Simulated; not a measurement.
## What a change of settings does to a run on SbAu

The structure comes from a relaxation in the same program, started in the zincblende type, and has space group F-43m. Whether it is a known phase or the ground state wasn't checked.

First run: DFT, LDA, PAW with the program's default frozen-core files, scalar-relativistic.

Command: `dft run input.yaml --threads 1 --pin off --max-ram 2048MiB --backend cpu --events-out ev --progress --plain --runs-dir out` The run took about 7.5 s on 1 thread of a shared machine.

```yaml
crystal:
  lattice:
    - [0.0, 3.1108764887, 3.1108764887]
    - [3.1108764887, 0.0, 3.1108764887]
    - [3.1108764887, 3.1108764887, 0.0]
  atoms:
    - { symbol: Au, position: [0.0, 0.0, 0.0] }
    - { symbol: Sb, position: [0.25, 0.25, 0.25] }
kpoints:
  mp_grid: { grid: [10, 10, 10] }
  band_path:
    path:
      - [0.0, 0.0, 0.0]
      - [-0.5, -0.5, 0.0]
      - [-0.375, -0.375, 0.25]
      - [-0.375, 0.0, 0.375]
      - [0.0, 0.0, 0.0]
      - [0.0, 0.0, 0.5]
      - [-0.5, -0.25, 0.25]
      - [-0.5, -0.5, 0.0]
    npoints: 5
scf:
  occupations: { method: fermi_dirac, width: 0.08 }
hamiltonian:
  xc: lda
  pseudopotentials: { kind: paw }
output:
  forces: true
  stress: true
  eigenvalues: true
  efg: { contact_densities: true }
```

Result: converged; pressure -4.95 GPa; no gap on the k mesh; 6 SCF iterations.

Spin–orbit coupling is left out, though it moves levels of the heavy atoms by tenths of an eV or more.

The input is then changed:

```diff
@@ -8,5 +8,5 @@
     - { symbol: Sb, position: [0.25, 0.25, 0.25] }
 kpoints:
-  mp_grid: { grid: [10, 10, 10] }
+  mp_grid: { grid: [7, 7, 7] }
   band_path:
     path:
```

Q: Predict the outcome of the changed run.

A: It converged; energy at zero smearing +3.8 meV/atom from the first run; pressure -5.02 GPa; no gap on the k mesh; 6 SCF iterations.
